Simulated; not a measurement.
The layers that confine heat around a phase-change memory cell, and thermal barrier coatings, want the lowest attainable thermal conductivity.

The yardstick is MgO. High-temperature limit of the Cahill–Pohl model. A layer 5 nm thick carries 2 GW/m².

Levels of theory: v_l, v_t, Young's modulus: r²SCAN, elastic tensor, Hill average; volume per atom: r²SCAN, relaxed cell; gap: r²SCAN.

Started from generated or typed cells, with no claim that the phase is known: Ga2O3 (bixbyite). Runs started from generated or typed cells of the structure named: BaHfO3; MgO; SnO2. Over 15 meV/atom above the lowest phase of their formula at hand: polar orthorhombic HfO2 (21 meV/atom, r²SCAN), Ga2O3 (bixbyite) (34 meV/atom, r²SCAN). Spin–orbit coupling is left out unless named; in separate runs it moves the gap by BaHfO3 −0.09 eV (r²SCAN), polar orthorhombic HfO2 −0.05 eV (r²SCAN); it moves the gap of HfSiO4, SnO2 by under 0.05 eV; no shift is given for Ga2O3 (bixbyite).

| crystal | v_l (km/s) | v_t (km/s) | V (Å³/atom) | Young's modulus (GPa) | E_g (eV) |
|---|---|---|---|---|---|
| HfSiO4 (I4₁/amd) | 7.49 | 4.06 | 10.78 | 296 | 6.00 |
| BaHfO3 (cubic perovskite) | 6.18 | 3.63 | 14.58 | 270 | 4.19 |
| polar orthorhombic HfO2 (Pca2₁) | 6.03 | 3.37 | 11.13 | 302 | 4.94 |
| Ga2O3 (bixbyite) | 7.37 | 3.90 | 9.94 | 249 | 3.25 |
| MgO (rock salt), reference | 9.82 | 6.12 | 9.29 | 319 | 5.69 |
| SnO2 (rutile) | 7.00 | 3.77 | 12.09 | 255 | 1.77 |

Model: κ_min = k_B n^(2/3)(v_l + 2v_t)/2.48 = 0.5567 (v_l + 2v_t)/V^(2/3); drop = flux × thickness/κ_min; relative value = κ_min/κ_min,ref.

### Question
Work out κ_min, temperature drop and relative κ_min for HfSiO4.

### Answer

1. κ_min = 0.5567 × (7.49 + 2 × 4.06)/10.78^(2/3) = 1.781 W/(m·K)
2. temperature drop: 2 GW/m² × 5 nm/1.781 = 5.6 K
3. relative κ_min: 1.781/2.779 = 0.64

### Question
Which order results for relative κ_min (lowest first)?

### Answer
The same steps for every row:

```tsv
crystal	κ_min (W/(m·K))	temperature drop (K)	κ_min (relative)
HfSiO4 (I4₁/amd)	1.781	5.6	0.64
BaHfO3 (cubic perovskite)	1.254	8.0	0.45
polar orthorhombic HfO2 (Pca2₁)	1.426	7.0	0.51
Ga2O3 (bixbyite)	1.827	5.5	0.66
MgO (rock salt), reference	2.779	3.6	1.00
SnO2 (rutile)	1.537	6.5	0.55
```

By relative κ_min (lowest first): BaHfO3 (0.45 ± 0.010), polar orthorhombic HfO2 (0.51 ± 0.011), SnO2 (0.55 ± 0.012), HfSiO4 (0.64 ± 0.014) ≈ Ga2O3 (bixbyite) (0.66 ± 0.015), MgO (1.00 ± 0.022). The ± follows from allowances picked for this note (v_l 3 %, v_t 3 %, volume per atom 1 %), carried to first order and added in quadrature, each row's own inputs moving alone; ≈ joins neighbours closer than their two ± added in quadrature. At the edge of that rule, so that a last digit could turn the call: HfSiO4 and Ga2O3 (bixbyite). On this figure 5 of 5 candidates do clearly better than the reference.

### Question
How does κ_min vary with Young's modulus across these crystals?

### Answer
The usual expectation is that κ_min rises with Young's modulus (stiff bonds mean fast sound). These rows show no such trend (rank correlation 0.14 over 6 rows); without Ga2O3 (bixbyite) it is 0.50.

κ_min estimates the floor for disordered forms near or above the Debye temperature; it is no prediction for the crystal, which as a rule conducts more, and far more where bonds are stiff. Only crystals with gaps over 1.2 eV at this level were drawn, so that electrons carry little heat when undoped. Where several phases of a formula are at hand, those over 0.1 eV/atom above the lowest were not drawn (by r²SCAN where it compared them, else by the largest value; a layered or molecular lowest phase counts only with a dispersion term); other phases could lie lower still. Crystals of Pb, Bi, Tl or Hg, those whose gap spin–orbit coupling moves by over 0.3 eV, and those of Te, I or Sb with no such test at hand were not drawn. The rows are a sample and no shortlist: familiar crystals first, some related and some not, whatever their agreement with measurement; tables with many equal figures were not kept. Limits of the draw: no hydrogen; for moduli and speeds, an anisotropy index under 2.5, no layered crystals; no unfamiliar magnets, and cubic perovskites only if shown or known to be stable. As a rule kept out of such tables: 4f compounds, open-shell compounds run without a Hubbard term, cells found unstable in the tests at hand, cells close to a higher symmetry, and runs set to a pressure or over 12 % in volume from the crystal's fullest run.
